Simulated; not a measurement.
# How far is this Mg2BeS3 from the hull?

These are results of an electronic-structure code, DFT PBE, scalar-relativistic, plane waves, PAW, not measurements. All cells share a 420 eV cutoff and Γ-centred k meshes spaced at most about 0.3 Å⁻¹ (about 0.25 or finer for metals, 2π included). No spin polarisation.

Energies over the elements count from the elements' standard structures at the same level, with no fitted energy shifts.

These are static total energies at zero pressure. Be atoms have no neighbour within bonding distance in Mg2BeS3 P6/mmm, so such a cell has in effect fallen apart. The reference form of S is held partly by dispersion forces, which this level lacks.

The competitors are the elements and 8 reference phases of this chemical system (from databases or known types: BeS, MgBe, MgBe13, MgBe3, MgBeS2, MgS, MgS2, MgS3), relaxed at the same level; other known phases may be missing.

The candidate was reached from: LaGa2Pt3 type (P6/mmm).

```yaml
crystal:
  lattice:
    - [6.51842, 0.00000, 0.00000]
    - [-3.25921, 5.64511, 0.00000]
    - [0.00000, 0.00000, 3.47413]
  atoms:
    - { symbol: Mg, position: [0.33333, 0.66667, 0.00000] }
    - { symbol: Mg, position: [0.66667, 0.33333, 0.00000] }
    - { symbol: Be, position: [0.00000, 0.00000, 0.00000] }
    - { symbol: S, position: [0.50000, 0.00000, 0.50000] }
    - { symbol: S, position: [0.00000, 0.50000, 0.50000] }
    - { symbol: S, position: [0.50000, 0.50000, 0.50000] }
```

The lowest competing mixture at this composition:

```tsv
phase	space group	source	share of atoms	ΔE_f (eV/atom)
BeS	F-43m (No. 216)	COD	0.3333	-1.070
MgS	Fm-3m (No. 225)	textbook type	0.6667	-1.444
```

Question: What are the hull's energy here, the candidate's formation energy and its margin?

Answer: The hull lies at -1.319 eV/atom, the weighted sum of the last column. The candidate has -0.011 eV/atom, which is 1.31 eV/atom above it. The candidate matches no cell in the subsets of the Crystallography Open Database and the Materials Project at hand. A phase this far over the hull is unlikely to be made.
